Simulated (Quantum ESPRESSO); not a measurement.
Field gradients of SiO$_{2}$ from the PAW reconstruction of the field gradient on a scalar-relativistic PBE ground state (a modified build of Quantum ESPRESSO, JTH datasets), 22.5 Ha, k-mesh 5×5×4 through Γ:

```yaml
crystal:
  lattice:
    - [5.02535, 0.00000, 0.00000]
    - [0.00000, 5.02535, 0.00000]
    - [0.00000, 0.00000, 6.76287]
  atoms:
    - { symbol: Si, position: [0.19599, 0.19599, 0.00000] }
    - { symbol: Si, position: [0.30401, 0.69599, 0.75000] }
    - { symbol: Si, position: [0.80401, 0.80401, 0.50000] }
    - { symbol: Si, position: [0.69599, 0.30401, 0.25000] }
    - { symbol: O, position: [0.61166, 0.73712, 0.68569] }
    - { symbol: O, position: [0.76288, 0.11166, 0.43569] }
    - { symbol: O, position: [0.38834, 0.26288, 0.18569] }
    - { symbol: O, position: [0.23712, 0.88834, 0.93569] }
    - { symbol: O, position: [0.11166, 0.76288, 0.56431] }
    - { symbol: O, position: [0.26288, 0.38834, 0.81431] }
    - { symbol: O, position: [0.88834, 0.23712, 0.06431] }
    - { symbol: O, position: [0.73712, 0.61166, 0.31431] }
```
The cell was made here from a computed Materials Project entry: strained by -2 % along the unique axis and by +1 % across it, atoms relaxed (PBE without dispersion, pw.x of Quantum ESPRESSO, symmetry kept). The parent is SiO2 in P4₃2₁2. Stability against distortions was not tested.

Vzz is the sum of three terms, each taken along its main axis: the smooth valence density, the ions (nucleus and frozen core) with the augmentation charges of all other spheres, and the all-electron minus smooth density in the atom's own sphere. The split hangs on the datasets.  Cores are frozen. Against all-electron runs on small test molecules, this scheme's |Vzz| missed by −6 % on Si, −2 to +6 % on O.

```csv
site,smooth valence density,ions and other spheres,own sphere,Vzz (a.u.)
"Si (atoms 1, 2, 3, 4)",0.019,-0.012,(withheld),(withheld)
"O (atoms 5, 6, 7, 8, 9, 10, …)",-0.396,0.641,(withheld),(withheld)
```

**Question.** Fill in the missing entries.

**Answer.** 
- Si (atoms 1, 2, 3, 4), own sphere: 0.039
- Si (atoms 1, 2, 3, 4), Vzz (a.u.): 0.046
- O (atoms 5, 6, 7, 8, 9, 10, …), own sphere: 0.699
- O (atoms 5, 6, 7, 8, 9, 10, …), Vzz (a.u.): 0.943
